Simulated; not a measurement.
Candidates compared on computed values. Bulk modulus and its pressure derivative give the pressure that a small compression needs; a soft, simple solid makes a sensitive pressure gauge, a stiff one a good anvil or seat.

The reference row is MgO. Hydrostatic compression by 5 % of the volume (V₀/V = 1.0526), no change of phase.

Computed with a plane-wave PAW program. B₀, B₀′: LDA, Birch–Murnaghan fit of energy against volume; volume per atom: LDA, relaxed cell.

Runs started from generated or typed cells of the structure named: LaScO3; MgO. No claim is made that these are known or stable phases: SiO2 (Ama2, oS24). Run without spin polarisation: Cr2AlC. Spin–orbit coupling is left out unless named.

Model: linear estimate = B₀ × compression; P = (B₀/B₀′)[(V₀/V)^B₀′ − 1]; modulus under load = B₀ + B₀′P; relative pressure = P/P_ref.

```
crystal                     B₀ (GPa)  B₀′  V (Å³/atom)  linear estimate (GPa)  Murnaghan pressure (GPa)  modulus there (GPa)  pressure (relative)
--------------------------  --------  ---  -----------  ---------------------  ------------------------  -------------------  -------------------
SiO2 (Ama2, oS24)               21.4  3.1        14.94                    1.1                     1.189                 25.1                0.121
LaScO3 (Pnma)                    179  4.3        12.72                    9.0                     10.27                  223                 1.04
Cr2AlC (P6₃/mmc)                 212  4.3        10.52                     11                     20.67                  301                  2.1
MgO (rock salt), reference       172  4.2         8.99                    8.6                     9.838                  213                 1.00
```

Problem. In one row the value of «Murnaghan pressure (GPa)» was worked out wrongly and carried along the row. Which row, and what follows once it is corrected?

Solution. The row of Cr2AlC shows 20.67. From its own inputs, P = (212/4.3) × (1.0526^4.3 − 1) = 12.16 GPa. Carried on: modulus there: 212 + 4.3 × 12.16 = 264 GPa; relative pressure: 12.16/9.838 = 1.24. The other rows agree with the rules.

With the correction: Ranking by relative pressure, highest first: Cr2AlC (1.24 ± 0.12), LaScO3 (1.04 ± 0.10) ≈ MgO (1.00 ± 0.10), SiO2 (Ama2, oS24) (0.121 ± 0.012). The ± follows from allowances picked for this note (B₀ 10 %, B₀′ 0.4), carried to first order and added in quadrature, each row's own inputs moving alone; ≈ joins neighbours closer than their two ± added in quadrature.

B₀′ is the least certain number of such a fit, often by half a unit. Where several phases of a formula are at hand, those over 0.1 eV/atom above the lowest were not drawn (by r²SCAN where it compared them, else by the largest value; a layered or molecular lowest phase counts only with a dispersion term); other phases could lie lower still. The rows are a sample and no shortlist: familiar crystals first, some related and some not, whatever their agreement with measurement; tables with many equal figures were not kept. Limits of the draw: no layered crystals, B₀′ of 2 to 8; no unfamiliar magnets, and cubic perovskites only if shown or known to be stable. As a rule kept out of such tables: 4f compounds, open-shell compounds run without a Hubbard term, cells found unstable in the tests at hand, cells close to a higher symmetry, and runs set to a pressure or over 12 % in volume from the crystal's fullest run.
